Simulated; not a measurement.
A starting guess for TiC:

```xyz
4
Lattice="3.9902 0.0000 0.0000 -1.9951 3.4556 0.0000 0.0000 0.0000 5.5614" Properties=species:S:1:pos:R:3 pbc="T T T"
Ti     0.0000     0.0000     0.0000
Ti     0.0000     0.0000     2.7807
C      0.0000     2.3038     1.3903
C      1.9951     1.1519     4.1710
```

What pressure does PBE (plane waves, PAW) find here?

-34.2 GPa.

Cell and atoms are relaxed under the start's symmetry. What changes?

The volume shrinks by 43.8 % and the energy changes by -1913 meV/atom; space group P6_3/mmc. Structure at the end of this first relaxation, on a coarse k-mesh:
```xyz
4
Lattice="3.0407 0.0000 0.0000 -1.5203 2.6333 0.0000 0.0000 0.0000 5.3844" Properties=species:S:1:pos:R:3 pbc="T T T"
Ti     0.0000     0.0000     0.0000
Ti     0.0000     0.0000     2.6922
C      0.0000     1.7555     1.3461
C      1.5203     0.8778     4.0383
```

The cell is a constructed one: a structure type filled with these elements; neither database checked (COD, Materials Project) lists it. It is not the phase usual at ambient conditions (space group No. 225). The PBE relaxation kept the symmetry of its start; whether a distortion lowers the energy is not shown. No spin polarisation was allowed.

Potentials: the later of the program's two PAW sets.
